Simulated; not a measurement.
Input file for the unnamed code:

Unnamed-code input:
```yaml
crystal:
  lattice:
    - [-4.3644926348, 4.3644926348, 4.3644926348]
    - [4.3644926348, -4.3644926348, 4.3644926348]
    - [4.3644926348, 4.3644926348, -4.3644926348]
  atoms:
    - { symbol: Y, position: [0.0, 0.2876420238, 0.2876420238] }
    - { symbol: Y, position: [0.0, 0.7123579762, 0.7123579762] }
    - { symbol: Y, position: [0.2876420238, 0.0, 0.2876420238] }
    - { symbol: Y, position: [0.7123579762, 0.0, 0.7123579762] }
    - { symbol: Y, position: [0.2876420238, 0.2876420238, 0.0] }
    - { symbol: Y, position: [0.7123579762, 0.7123579762, 0.0] }
    - { symbol: Si, position: [0.5, 0.5, 0.5] }
    - { symbol: Si, position: [0.5, 0.0, 0.0] }
    - { symbol: Si, position: [0.0, 0.0, 0.5] }
    - { symbol: Si, position: [0.0, 0.5, 0.0] }
    - { symbol: Ni, position: [0.6586588353, 0.3293294177, 0.3293294177] }
    - { symbol: Ni, position: [0.3413411647, 0.6706705823, 0.6706705823] }
    - { symbol: Ni, position: [0.3293294176, 0.0, 0.6706705823] }
    - { symbol: Ni, position: [0.6706705823, 0.0, 0.3293294176] }
    - { symbol: Ni, position: [0.0, 0.3293294176, 0.6706705823] }
    - { symbol: Ni, position: [0.0, 0.6706705823, 0.3293294176] }
    - { symbol: Ni, position: [0.3293294177, 0.6586588353, 0.3293294177] }
    - { symbol: Ni, position: [0.6706705823, 0.3413411647, 0.6706705823] }
    - { symbol: Ni, position: [0.6706705823, 0.3293294176, 0.0] }
    - { symbol: Ni, position: [0.3293294176, 0.6706705823, 0.0] }
    - { symbol: Ni, position: [0.3293294177, 0.3293294177, 0.6586588353] }
    - { symbol: Ni, position: [0.6706705823, 0.6706705823, 0.3413411647] }
kpoints:
  mp_grid: { grid: [7, 7, 7] }
  band_path:
    path:
      - [[0.0, 0.0, 0.0], [0.5, -0.5, 0.5], [0.0, 0.0, 0.5], [0.0, 0.0, 0.0], [0.25, 0.25, 0.25], [0.5, -0.5, 0.5]]  # Γ-H-N-Γ-P-H
      - [[0.25, 0.25, 0.25], [0.0, 0.0, 0.5]]  # P-N
    npoints: 10
hamiltonian:
  xc: r2scan
  pseudopotentials: { kind: paw }
scf:
  n_extra_bands: 40
  convergence: { dr2_threshold: 0.0000000001 }
  occupations: { method: gaussian, width: 0.05 }
checkpoint: { write: metal.run }
output:
  forces: true
  stress: true
  eigenvalues: true
  cutoff_correction: 700 eV
  dos:
    e_range: [-15.0, 12.0]
    de: 0.05
    nscf_kmesh: { grid: [10, 10, 10] }
    projected: { site_lists: { cell: [Ni, Si, Y] } }
```

Output (shortened):

```
Pseudopotentials: kind: paw
Pseudopotential: Y, paw, valence charge 11
Pseudopotential: Si, paw, valence charge 4
Pseudopotential: Ni, paw, valence charge 18
Functional definition: r2SCAN
Crystal: 22 atoms, lattice volume = 332.553 Å³
Basis set: ecut = 500 eV, 8391 PW (Γ), exchange–correlation on 240×240×240 points (64 copies of the dense FFT grid, shifted against one another)
Bands: 189, of which v1, the nominal top of the filled ones, is band 149 counted from 1 (148 counted from 0)
Symmetry: 48 space group operations
Space group: Im-3m (ITA 229), of the structure as read, at distance tolerance 6.9e-5 Å
k-points: 20 of 343
PAW frozen core: Y, regenerated for the run's functional
PAW frozen core: Si, regenerated for the run's functional
PAW frozen core: Ni, regenerated for the run's functional
Initial wavefunctions: pseudopotential atomic-orbital guess
Eigensolver: davidson
Functional: x = r2scan, c = r2scan; τ floored in thin density (d = 2e-4 eV/Å³)
all-band conjugate gradients solve this SCF's bands
SCF 1 converged in 15 iterations: F = -95872.201663 eV  dr2 = 1.77e-12
SCF converged after 15 iterations
Free energy (F): -95872.201663 eV
Harris-Foulkes:  -95872.201663 eV  (|F-HF|=0.00e0)
Internal energy: -95872.193267 eV  (E = F + TS)
E sigma→0 (E₀):  -95872.197465 eV
Entropy (-TS):   -0.008397 eV (-0.382 meV/atom)
Estimated correction to a cutoff of 700 eV: -0.037235 eV
Fermi energy:    14.615168 eV
--- Per-component energies (eV) ---
  E_band       = -4726.553447
  E_kinetic    = 5428.945567
  E_local      = -60904.771845  (includes V_loc(G=0)·N_el)
  E_nonlocal   = 8087.220119
  E_hartree    = 26256.052916
  E_xc         = -2176.275950
  E_vxc        = -2962.377290  (∫ρ·V_xc dr)
  E_paw        = -38878.782139  (= ΣΔE_a)
  E_vpaw       = -7075.309224  (= ΣTr[D̂ρ^β])
  E_aug_tail   = 0.002788  (compensation charges beyond the density's cutoff)
  E_vtau       = 187.630325  (kinetic-family band-sum trace: ∫τ·v_τ [+ j·A + Jᵃ·Aᵃ] dr)
  E_ewald      = -33679.754447
  E_core_change = -4.830276  (= ΣΔE_core)
  E_smearing   = -0.008397  (= −TS)
  E_closure    = 0.000000  (closes the sum)
  Σ components = -95872.201663   (vs F -95872.201663, Δ=0.00e0)
--- Forces (eV/Å), atoms counted from 1 ---
  atom   1  Y     -0.00006503     0.00000000     0.00000000
  atom   2  Y      0.00006503     0.00000000     0.00000000
  atom   3  Y      0.00000000    -0.00006503     0.00000000
  atom   4  Y      0.00000000     0.00006503     0.00000000
  atom   5  Y      0.00000000     0.00000000    -0.00006503
  atom   6  Y      0.00000000     0.00000000     0.00006503
  atom   7  Si     0.00000000     0.00000000     0.00000000
  atom   8  Si     0.00000000     0.00000000     0.00000000
  atom   9  Si     0.00000000     0.00000000     0.00000000
  atom  10  Si     0.00000000     0.00000000     0.00000000
  atom  11  Ni     0.00000000     0.00001812     0.00001812
  atom  12  Ni     0.00000000    -0.00001812    -0.00001812
  atom  13  Ni    -0.00001812     0.00000000     0.00001812
  atom  14  Ni     0.00001812     0.00000000    -0.00001812
  atom  15  Ni     0.00000000    -0.00001812     0.00001812
  atom  16  Ni     0.00000000     0.00001812    -0.00001812
  atom  17  Ni     0.00001812     0.00000000     0.00001812
  atom  18  Ni    -0.00001812     0.00000000    -0.00001812
  atom  19  Ni     0.00001812    -0.00001812     0.00000000
  atom  20  Ni    -0.00001812     0.00001812     0.00000000
  atom  21  Ni     0.00001812     0.00001812     0.00000000
  atom  22  Ni    -0.00001812    -0.00001812     0.00000000
  max |Σ_I F_I| component: 3.61e-17 eV/Å
--- Stress (GPa, compression-positive) ---
       -0.001173       0.000000       0.000000
        0.000000      -0.001173       0.000000
        0.000000       0.000000      -0.001173
  P = ⅓ Tr σ = -0.0012 GPa (-0.012 kbar)
  The stress holds the Pulay correction. Without it, at fixed plane waves, as pw.x and ABINIT print it: P = -0.1058 GPa
  The stress includes an estimate of the error left by incomplete SCF convergence (largest component 0.0000 GPa).
--- Band table (eV; the first three rows and the last of 20) ---
  k-point 0: bands = ["-92.2451", "-92.2397", "-92.2397", "-92.2397", "-92.2344", "-92.2344", "-92.2344", "-92.2303", "-92.2303", "-92.2298", "-92.2298", "-92.2298", "-51.3255", "-51.3255", "-51.3255", "-51.3245", "-51.3245", "-51.3121", "-51.3121", …
  k-point 1: bands = ["-92.2449", "-92.2400", "-92.2397", "-92.2395", "-92.2344", "-92.2344", "-92.2344", "-92.2317", "-92.2309", "-92.2298", "-92.2292", "-92.2287", "-51.3312", "-51.3292", "-51.3263", "-51.3219", "-51.3185", "-51.3134", "-51.3124", …
  k-point 2: bands = ["-92.2443", "-92.2408", "-92.2397", "-92.2389", "-92.2344", "-92.2344", "-92.2344", "-92.2333", "-92.2315", "-92.2298", "-92.2284", "-92.2277", "-51.3360", "-51.3332", "-51.3280", "-51.3203", "-51.3158", "-51.3129", "-51.3129", …
  k-point 19: bands = ["-92.2412", "-92.2401", "-92.2398", "-92.2398", "-92.2386", "-92.2344", "-92.2344", "-92.2344", "-92.2299", "-92.2298", "-92.2298", "-92.2254", "-51.3449", "-51.3320", "-51.3320", "-51.3320", "-51.3161", "-51.3161", "-51.3161", …
  band table: 189 of 189 bands, residual norms ≤ 1.0e-3 eV
```

Cost: very roughly 8 core-minutes on shared cores.

The workflow started from a Materials Project entry (that database holds measured and hypothetical structures alike); the Crystallography Open Database copy checked does not list it. Its standing as an ambient phase is unchecked. The r²SCAN relaxation kept the symmetry of its start; its stability against distortions is not shown here. No spin polarisation was allowed. Spin–orbit coupling is left out wherever it is not named.

Potentials: the later of the program's two PAW sets.

The unnamed code is a plane-wave DFT program.
